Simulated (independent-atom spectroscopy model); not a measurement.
La₄MgTi₃O₁₂: photoelectron survey

Material: La₄MgTi₃O₁₂, density 6.049 g/cm³ (from a DFT-relaxed cell). Peak areas are calculated for a homogeneous solid (computed cross sections, dipole angular factors, TPP-2M paths, tabulated binding energies of the elements, no chemical shifts). The TPP-2M gap parameter is set to 0, which shortens the paths if the solid is an insulator. At this photon energy non-dipole terms are ignored and TPP-2M is extrapolated. Listed are full shells bound by more than 14 eV, with kinetic energy above 150 eV and area above 1 % of the strongest (a doublet is listed only if both partners pass the cuts on binding and kinetic energy, and then whole if its stronger partner passes 1 %); Auger lines and the 2s levels of N, O and F are left out, and shallow levels are bands in real solids.

Input settings:

```yaml
task: "xps"
elements: ["La", "Mg", "Ti", "O"]
counts: [4, 1, 3, 12]
density: 6.049   # g/cm^3
photon_energy: 5414.7   # eV
source_analyser_angle: 45   # deg
valence_electrons: 122
tpp_gap_parameter: 0.0   # eV
```

Conditions: photon energy 5414.7 eV, 45° between source and analyser.

Peaks as binding energy (eV) (assignment, relative intensity): 16.8 (La 5p3/2, 3.8), 19.3 (La 5p1/2, 2.2), 32.6 (Ti 3p, 1.7), 34.3 (La 5s, 2.6), 58.7 (Ti 3s, 2.4), 102.5 (La 4d5/2, 12.8), 105.3 (La 4d3/2, 9.2), 196.0 (La 4p3/2, 24.4), 205.8 (La 4p1/2, 13.7), 274.7 (La 4s, 13.2), 453.8 (Ti 2p3/2, 8.8), 460.2 (Ti 2p1/2, 4.7), 532.0 (O 1s, 22.8), 560.9 (Ti 2s, 16.2), 836.0 (La 3d5/2, 63.2), 853.0 (La 3d3/2, 45.1), 1128.0 (La 3p3/2, 100.0), 1209.0 (La 3p1/2, 55.1), 1303.0 (Mg 1s, 8.4), 1362.0 (La 3s, 45.3), 4966.0 (Ti 1s, 39.0).
